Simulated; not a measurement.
Ag:
```cif
data_Ag6
_chemical_formula_sum 'Ag6'
_space_group_name_H-M_alt 'P 1'
_space_group_IT_number 1
_cell_length_a 5.33347
_cell_length_b 5.33347
_cell_length_c 5.33347
_cell_angle_alpha 60.000
_cell_angle_beta 60.000
_cell_angle_gamma 60.000
loop_
_space_group_symop_operation_xyz
  'x, y, z'
loop_
_atom_site_label
_atom_site_type_symbol
_atom_site_fract_x
_atom_site_fract_y
_atom_site_fract_z
_atom_site_occupancy
Ag1 Ag 0.75000 0.75000 0.75000 1
Ag2 Ag 0.50000 0.50000 0.50000 1
Ag3 Ag 0.12500 0.62500 0.12500 1
Ag4 Ag 0.12500 0.12500 0.12500 1
Ag5 Ag 0.62500 0.12500 0.12500 1
Ag6 Ag 0.12500 0.12500 0.62500 1
```

This is the PBEsol-relaxed structure.

Task: All from PBEsol in a plane-wave PAW code, unless another level is named. Give the bulk modulus (Birch–Murnaghan fit).

Result: 1020 kbar.

Task: And the highest zone-centre frequency?

Result: 8.72 THz.

Space group Fd-3m. The start of the workflow was typed in or built on a structure type; neither database checked (COD, Materials Project) lists it. It is not the phase usual at ambient conditions (space group No. 225). The PBEsol relaxation kept the symmetry of its start. At this level the phase is dynamically unstable (imaginary phonons). The run is not spin-polarised. As this level gives no gap, phonon frequencies hold no LO–TO term and depend on the k-mesh and smearing (Fermi–Dirac, 0.1 eV here).

Potentials: the earlier of the program's two PAW sets. The files were generated under PBE; for other functionals the program regenerates the frozen cores, and for LDA and PBEsol the local potential too.
